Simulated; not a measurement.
Input and command of a calculation (plane waves; scalar-relativistic PAW potentials unless the input names others):

```yaml
crystal:
  lattice:
    - [0.0, 4.1001467256, 4.1001467256]
    - [4.1001467256, 0.0, 4.1001467256]
    - [4.1001467256, 4.1001467256, 0.0]
  atoms:
    - { symbol: Na, position: [0.25, 0.25, 0.25], spin: 2.0 }
    - { symbol: Na, position: [0.75, 0.75, 0.75] }
    - { symbol: Na, position: [0.5, 0.5, 0.5] }
    - { symbol: Ca, position: [0.0, 0.0, 0.0] }
basis:
  ecutwfc: 420
kpoints:
  mp_grid: { grid: [10, 10, 10] }
hamiltonian:
  xc: pbe
scf:
  occupations: { method: gaussian, width: 0.1 }
  max_iter: 100
output:
  forces: true
  eigenvalues: true
  stress: true
```

```bash
dft run input.yaml --threads 1 --pin off --max-ram 1331MiB --backend cpu --events-out ev --progress --plain --runs-dir out
```

What is wrong with this input?

The program refuses it, because of a moment without spin polarisation (crystal.atoms[0].spin: not typed → 2.0). Without that key it is accepted.

Abridged log:
```
Error: inconsistent input (magnetization.spin_polarized): false but per-atom `spin:`, `per_species`, `initial_magnetization`, `magnetic_field`, or `spin_locking` is set
```